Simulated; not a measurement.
An unnamed-code run. Input:

Unnamed-code input:
```yaml
crystal:
  lattice:
    - [5.4581507052, 0.0, 0.0]
    - [0.0, 5.4581507052, 0.0]
    - [0.0, 0.0, 5.4581507052]
  atoms:
    - { symbol: V, position: [0.0, 0.0, 0.0] }
    - { symbol: Cu, position: [0.5, 0.0, 0.0] }
    - { symbol: Cu, position: [0.0, 0.0, 0.5] }
    - { symbol: Cu, position: [0.0, 0.5, 0.0] }
    - { symbol: S, position: [0.2307287023, 0.2307287023, 0.2307287023] }
    - { symbol: S, position: [0.2307287023, 0.7692712977, 0.7692712977] }
    - { symbol: S, position: [0.7692712977, 0.2307287023, 0.7692712977] }
    - { symbol: S, position: [0.7692712977, 0.7692712977, 0.2307287023] }
kpoints:
  mp_grid: { grid: [4, 4, 4] }
  band_path:
    path:
      - [[0.0, 0.0, 0.0], [0.0, 0.5, 0.0], [0.5, 0.5, 0.0], [0.0, 0.0, 0.0], [0.5, 0.5, 0.5], [0.0, 0.5, 0.0]]  # Γ-X-M-Γ-R-X
      - [[0.5, 0.5, 0.5], [0.5, 0.5, 0.0]]  # R-M
      - [[0.5, 0.5, 0.5], [0.0, 0.0, 0.5]]
    npoints: 5
hamiltonian:
  xc: hse06
  pseudopotentials: { kind: paw }
scf:
  n_extra_bands: 8
  occupations: { method: fixed }
checkpoint: { write: static.run }
output:
  forces: true
  stress: true
  eigenvalues: true
  dos:
    e_range: [-15.0, 12.0]
    de: 0.05
    projected: { site_lists: { cell: [Cu, S, V] } }
```

Output (shortened):

```
WARN output.stress: scf.convergence.dr2_threshold = 1e-7 eV (the SCF's general default) is looser than the 8e-10 eV advised for a printed stress (1e-10 eV for …
WARN output.stress: scf.exx.energy_threshold = 1e-6 eV is looser than the 8e-8 eV advised for a stress under a hybrid functional (1e-8 eV for each atom of the …
Pseudopotentials: kind: paw
Pseudopotential: V, paw, valence charge 13
Pseudopotential: Cu, paw, valence charge 19
Pseudopotential: S, paw, valence charge 6
Functional definition: HSE06
davidson cushion auto → on  (no smearing: the cushion is to keep the highest requested band from converging to the state above it …
Crystal: 8 atoms, lattice volume = 162.606 Å³
Basis set: ecut = 420 eV, 3191 PW (Γ), exchange–correlation on 80×80×80 points (8 copies of the dense FFT grid, shifted against one another)
Bands: 55, of which v1, the nominal top of the filled ones, is band 47 counted from 1 (46 counted from 0)
Symmetry: 24 space group operations
Space group: P-43m (ITA 215), of the structure as read, at distance tolerance 5.5e-5 Å
k-points: 10 of 64 (time reversal used)
PAW frozen core: V, regenerated for the run's functional, and the local potential with it
PAW frozen core: Cu, regenerated for the run's functional, and the local potential with it
PAW frozen core: S, regenerated for the run's functional, and the local potential with it
Initial wavefunctions: pseudopotential atomic-orbital guess
Eigensolver: davidson
Functional: x = pbe(κ = 0.804, μ = 0.2195149727645171), c = pbe(β = 0.06672455060314922), warm-up for x = pbe(κ = 0.804, μ = 0.2195149727645171) + 0.25 (exact − pbe) at short range (hse, ω = 0.20786987370883472 Å⁻¹), c = pbe(β = 0.06672455060314922); HSE06 as …
SCF 1 stopped early in 6 iterations: F = -26401.069290 eV  dr2 = 7.11e-6
Crystal: 8 atoms, lattice volume = 162.606 Å³
Initial density: handed on by an earlier stage of this run
Initial wavefunctions: those handed on with the density
Functional: x = pbe(κ = 0.804, μ = 0.2195149727645171) + 0.25 (exact − pbe) at short range (hse, ω = 0.20786987370883472 Å⁻¹), c = pbe(β = 0.06672455060314922); HSE06 as pw.x's `hse` composes it (authors' and Libxc's form: `xc: wpbeh`)
Exchange kernel: α = 0.2500, screened, ω = 0.2079 Å⁻¹, Wigner–Seitz truncation, v(0) = 1046.3608 eV·Å³, q-mesh 4×4×4, nearest image of the exchange supercell L …
Frozen-core exchange: fock
WARN: iter 2: σ=0 fill of 47 bands saw a band overlap (occupied 6.8487 eV > unoccupied 6.3144 eV) — on an unconverged iterate often a transient of an (band_overlap_at_count)
SCF 2 stopped early in 15 iterations: F = -26399.243435 eV  dr2 = 3.59e-6
  Residual-converged pass: ⟨swp⟩=4.1  Hψ=1851  notcnv=0  max |occ|·‖R‖ = 6.0e-6 eV (tolerance 6.7e-6 eV)  dr2=3.70e-6  dr2_onsite=2.29e-7  max |Δocc| = 0.0e0
hybrid outer 1: dexx = +6.692e-2 eV, tail = 2.96e-4 eV
Crystal: 8 atoms, lattice volume = 162.606 Å³
Exchange kernel: α = 0.2500, screened, ω = 0.2079 Å⁻¹, Wigner–Seitz truncation, v(0) = 1046.3608 eV·Å³, q-mesh 4×4×4, nearest image of the exchange supercell L …
Frozen-core exchange: fock
SCF 3 converged in 7 iterations: F = -26399.242296 eV  dr2 = 2.91e-10
  Residual-converged pass: ⟨swp⟩=3.0  Hψ=1379  notcnv=0  max |occ|·‖R‖ = 8.5e-7 eV (tolerance 8.9e-7 eV)  dr2=2.93e-10  dr2_onsite=3.07e-10  max |Δocc| = 0.0e0
hybrid outer 2: dexx = +5.186e-6 eV, tail = 1.89e-7 eV, Δε = 6.21e-3 eV (about 1.91e-4 eV left of the loop's levels), ΔF = 2.72e-3 eV/Å (tail 1.19e-3)
Crystal: 8 atoms, lattice volume = 162.606 Å³
Exchange kernel: α = 0.2500, screened, ω = 0.2079 Å⁻¹, Wigner–Seitz truncation, v(0) = 1046.3608 eV·Å³, q-mesh 4×4×4, nearest image of the exchange supercell L …
Frozen-core exchange: fock
SCF 4 converged in 4 iterations: F = -26399.242295 eV  dr2 = 1.92e-9
  Residual-converged pass: ⟨swp⟩=3.0  Hψ=1360  notcnv=0  max |occ|·‖R‖ = 1.4e-6 eV (tolerance 1.5e-6 eV)  dr2=2.15e-9  dr2_onsite=5.63e-10  max |Δocc| = 0.0e0
hybrid outer 3: dexx = +9.772e-9 eV, tail = 4.96e-9 eV, Δε = 2.85e-4 eV (about 6.24e-5 eV left of the loop's levels), ΔF = 3.16e-5 eV/Å (tail 1.32e-4)
hybrid SCF converged: 3 outer / 26 inner (+6 warm-up), last move |dexx| = 9.77e-9 eV, tail = 4.96e-9 eV
Stability not checked (fock_operator)
Free energy (F): -26399.242295 eV
Frozen-core exchange: fock
Harris-Foulkes:  -26399.242295 eV  (|F-HF|=1.37e-9)
Internal energy: -26399.242295 eV  (E = F + TS)
E sigma→0 (E₀):  -26399.242295 eV
Fermi energy:    6.077536 eV
--- Per-component energies (eV) ---
  E_band       = -2133.798876
  E_kinetic    = 1665.585484
  E_local      = -21719.248745  (includes V_loc(G=0)·N_el)
  E_nonlocal   = 1277.146509
  E_hartree    = 9706.051245
  E_xc         = -629.614567
  E_vxc        = -684.891190  (∫ρ·V_xc dr)
  E_exx        = -418.929909  (= α·E_x^exact, valence–valence)
  E_paw        = -8270.944592  (= ΣΔE_a)
  E_vpaw       = -1246.627566  (= ΣTr[D̂ρ^β])
  E_aug_tail   = 0.001042  (compensation charges beyond the density's cutoff)
  E_ewald      = -8008.058906
  E_core_change = -1.229864  (= ΣΔE_core)
  E_smearing   =  0.000000  (= −TS)
  E_closure    = 0.000008  (closes the sum)
  Σ components = -26399.242295   (vs F -26399.242295, Δ=0.00e0)
--- Forces (eV/Å), atoms counted from 1 ---
  atom   1  V      0.00000000     0.00000000     0.00000000
  atom   2  Cu     0.00000000     0.00000000     0.00000000
  atom   3  Cu     0.00000000     0.00000000     0.00000000
  atom   4  Cu     0.00000000     0.00000000     0.00000000
  atom   5  S     -0.00019664    -0.00019664    -0.00019664
  atom   6  S     -0.00019664     0.00019664     0.00019664
  atom   7  S      0.00019664    -0.00019664     0.00019664
  atom   8  S      0.00019664     0.00019664    -0.00019664
  max |Σ_I F_I| component: 5.25e-17 eV/Å
--- Stress (GPa, compression-positive) ---
       -0.019648       0.000000       0.000000
        0.000000      -0.019648       0.000000
        0.000000       0.000000      -0.019648
  P = ⅓ Tr σ = -0.0196 GPa (-0.196 kbar)
  The stress holds the Pulay correction. Without it, at fixed plane waves, as pw.x and ABINIT print it: P = -0.1261 GPa
  The stress includes no estimate of the error left by incomplete SCF convergence: none is made under a hybrid functional.
--- Band table (eV; the first three rows and the last of 10) ---
  k-point 0: bands = ["-111.2889", "-111.2889", "-111.2889", "-67.1703", "-67.1703", "-67.1703", "-67.0787", "-67.0787", "-67.0787", "-67.0786", "-67.0786", "-67.0786", "-63.5261", "-35.7612", "-35.7612", "-35.7612", "-8.9942", "-7.7260", "-7.7260", …
  k-point 1: bands = ["-111.2889", "-111.2889", "-111.2889", "-67.1702", "-67.1702", "-67.1702", "-67.0787", "-67.0787", "-67.0787", "-67.0785", "-67.0785", "-67.0785", "-63.5260", "-35.7613", "-35.7612", "-35.7612", "-8.8679", "-7.8859", "-7.7240", …
  k-point 2: bands = ["-111.2890", "-111.2889", "-111.2889", "-67.1702", "-67.1702", "-67.1702", "-67.0788", "-67.0788", "-67.0788", "-67.0785", "-67.0785", "-67.0785", "-63.5260", "-35.7615", "-35.7612", "-35.7612", "-8.6800", "-8.1068", "-7.7219", …
  k-point 9: bands = ["-111.2889", "-111.2889", "-111.2889", "-67.1704", "-67.1701", "-67.1701", "-67.0787", "-67.0787", "-67.0787", "-67.0786", "-67.0786", "-67.0786", "-63.5257", "-35.7616", "-35.7616", "-35.7616", "-8.1707", "-8.0029", "-8.0029", …
  band table: 55 of 55 bands, residual norms ≤ 1.0e-3 eV
```

The cell is a constructed one: a structure type filled with these elements; the Crystallography Open Database files this formula in space group No. 215, but the cells were not matched. Whether it is the stable phase at ambient conditions was not checked. The cell was relaxed with HSE06 under the symmetry of its start; whether a distortion lowers the energy is not shown. The run is not spin-polarised.

Potentials: the later of the program's two PAW sets.

The unnamed code is a plane-wave DFT program.
